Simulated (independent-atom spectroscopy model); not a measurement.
# X-ray reflectivity of CaF₂ / Ni / WSe₂ / SrTiO₃

Calculated: specular X-ray reflectivity by Parratt recursion with Névot-Croce roughness and Henke factors; no beam divergence or background; θ is the grazing angle of incidence, not 2θ. Photon energy 8047.8 eV; layers from the top.

```csv
layer,density (g/cm³),thickness (nm),roughness of its top (nm)
CaF₂,2.84,10.4,0.2
Ni,8.62,8.97,0.84
WSe₂,8.52,41.1,0.82
SrTiO₃,5.12,substrate,0.76
```

(θ (°), log₁₀ R): (0.070, -0.01), (0.090, -0.01), (0.110, -0.01), (0.130, -0.02), (0.150, -0.02), (0.170, -0.03), (0.190, -0.03), (0.210, -0.04), (0.230, -0.04), (0.250, -0.05), (0.270, -0.07), (0.290, -0.08), (0.310, -0.11), (0.330, -0.14), (0.350, -0.17), (0.370, -0.23), (0.390, -0.46), (0.410, -0.63), (0.430, -0.76), (0.450, -0.87), (0.470, -1.13), (0.490, -1.11), (0.510, -1.46), (0.530, -1.63), (0.550, -1.64), (0.570, -2.16), (0.590, -2.29), (0.610, -2.21), (0.630, -2.82), (0.650, -3.39), (0.670, -2.97), (0.690, -3.04), (0.710, -3.20), (0.730, -3.68), (0.750, -2.91), (0.770, -2.56), (0.790, -2.67), (0.810, -2.83), (0.830, -2.56), (0.850, -2.51)

The reflectivity stays below one half from 0.39° on. Away from its ends the grid shows 5 minima deeper than 0.02 in log₁₀ R, and log₁₀ R is -2.5 at 0.85°. Above the critical angle this step would barely resolve the fastest fringes.
